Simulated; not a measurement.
**Question.** Monolayer TiB (hexagonal MBene M2B2-type, P6/mmm in the vacuum cell, 4 atoms) is relaxed with DFT-r²SCAN+D4 with PAW potentials. What in-plane lattice and thickness result?

**Answer.** a = 2.988 Å; 3.10 Å between the outermost nuclei.

Electronic character: metallic. Work function: 4.91 eV.

The layer was typed in or built on a layer type; whether it exists free-standing was not checked. The cell was relaxed with r²SCAN+D4 under the symmetry of its start; whether a distortion lowers the energy is not shown. The run is not spin-polarised.

Potentials: the later of the program's two PAW sets.
